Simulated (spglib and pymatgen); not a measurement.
# PbF4 structure problem

```cif
data_F8Pb2
_chemical_formula_sum 'Pb2 F8'
_space_group_name_H-M_alt 'I4/mmm'
_space_group_IT_number 139
_space_group_name_Hall '-I 4 2'
_cell_length_a 4.29350
_cell_length_b 4.29350
_cell_length_c 7.86604
_cell_angle_alpha 90.000
_cell_angle_beta 90.000
_cell_angle_gamma 90.000
loop_
_atom_site_label
_atom_site_type_symbol
_atom_site_symmetry_multiplicity
_atom_site_Wyckoff_symbol
_atom_site_fract_x
_atom_site_fract_y
_atom_site_fract_z
_atom_site_occupancy
Pb1 Pb 2 a 0.00000 0.00000 0.00000 1
F1 F 4 e 0.00000 0.00000 0.25185 1
F2 F 4 c 0.00000 0.50000 0.00000 1
```

Question: With the formal charges Pb +4, F -1, give the electrostatic site potentials and the Ewald energy per formula unit.

Answer: Ewald energy -96.08 eV per PbF4 (-9271 kJ/mol). Potentials: Pb (2a) -35.99 V, F (4e) 10.75 V, F (4c) 13.35 V (zero of potential: the cell average). This is the point-charge term alone, without repulsion, polarisation or covalency.

Coordinates from mp-341 of the Materials Project (computed, not measured). Analysis: spglib and pymatgen, 0.01 Å.
